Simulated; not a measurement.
LiF (zinc blende, space group No. 216) under volume change, the unnamed program at the PBE level (PAW), scaled uniformly.

| V (Å³/atom) | E − E(relaxed) (meV/atom) | P (GPa) | gap on the k-mesh (eV) |
|---|---|---|---|
| 9.459 | 15.8 | 5.89 | 8.17 |
| 9.770 | 6.6 | 3.60 | 7.98 |
| 10.082 | 1.5 | 1.65 | 7.81 |
| 10.394 | 0.0 | -0.02 | 7.65 |
| 10.706 | 1.5 | -1.46 | 7.49 |
| 11.018 | 5.6 | -2.69 | 7.35 |
| 11.330 | 11.8 | -3.75 | 7.21 |

Task: What does a third-order Birch–Murnaghan fit give for V₀, B₀ and B′?

Result: V₀ = 10.39 Å³/atom, B₀ = 51.7 GPa, B′ = 4.1.

Task: How does the gap respond to pressure near equilibrium?

Result: dE_g/d ln V ≈ -5.3 eV, so dE_g/dP = −(dE_g/d ln V)/B₀ ≈ 100 meV/GPa (for the gap sampled on this mesh).

Space group F-43m (zinc blende). The start of the workflow was typed in or built on a structure type; neither database checked (COD, Materials Project) lists it. It is not the phase usual at ambient conditions (space group No. 225). The cell was relaxed with PBE under the symmetry of its start; its stability against distortions is not shown here.

Potentials: the later of the program's two PAW sets.
